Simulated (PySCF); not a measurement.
Data sheet of PbS (SMILES [S]=[Pb])

```
quantity                         value                     level  conditions
--------------------------  ----------  ------------------------  ----------
dipole moment                   5.21 D      HF/def2-TZVPD, PySCF         [1]
dipole moment                   4.80 D  M06-2X/def2-TZVPD, PySCF         [1]
dipole moment                   4.65 D  M06-2X/def2-TZVPD, PySCF         [2]
dipole moment                   3.91 D     PBE/def2-TZVPD, PySCF         [1]
dipole moment                   4.53 D   ωB97X/def2-TZVPD, PySCF         [2]
highest occupied level        -9.09 eV      HF/def2-TZVPD, PySCF         [1]
highest occupied level        -7.87 eV  M06-2X/def2-TZVPD, PySCF         [2]
highest occupied level        -7.81 eV  M06-2X/def2-TZVPD, PySCF         [1]
highest occupied level        -6.03 eV     PBE/def2-TZVPD, PySCF         [1]
highest occupied level        -9.18 eV   ωB97X/def2-TZVPD, PySCF         [2]
mean static polarisability  67.0 bohr³      HF/def2-TZVPD, PySCF         [1]
mean static polarisability  66.7 bohr³  M06-2X/def2-TZVPD, PySCF         [2]
mean static polarisability  67.5 bohr³  M06-2X/def2-TZVPD, PySCF         [1]
mean static polarisability  69.7 bohr³     PBE/def2-TZVPD, PySCF         [1]
mean static polarisability  66.6 bohr³   ωB97X/def2-TZVPD, PySCF         [2]
orbital gap                    9.04 eV      HF/def2-TZVPD, PySCF         [1]
orbital gap                    6.11 eV  M06-2X/def2-TZVPD, PySCF         [1]
orbital gap                    6.22 eV  M06-2X/def2-TZVPD, PySCF         [2]
orbital gap                    2.89 eV     PBE/def2-TZVPD, PySCF         [1]
orbital gap                    8.42 eV   ωB97X/def2-TZVPD, PySCF         [2]
```

[1] gas phase, geometry B3LYP-D3(BJ)/def2-TZVP. [2] gas phase, geometry PBE0-D3(BJ)/def2-TZVP.

Levels differ between rows, so values are not all on one footing.
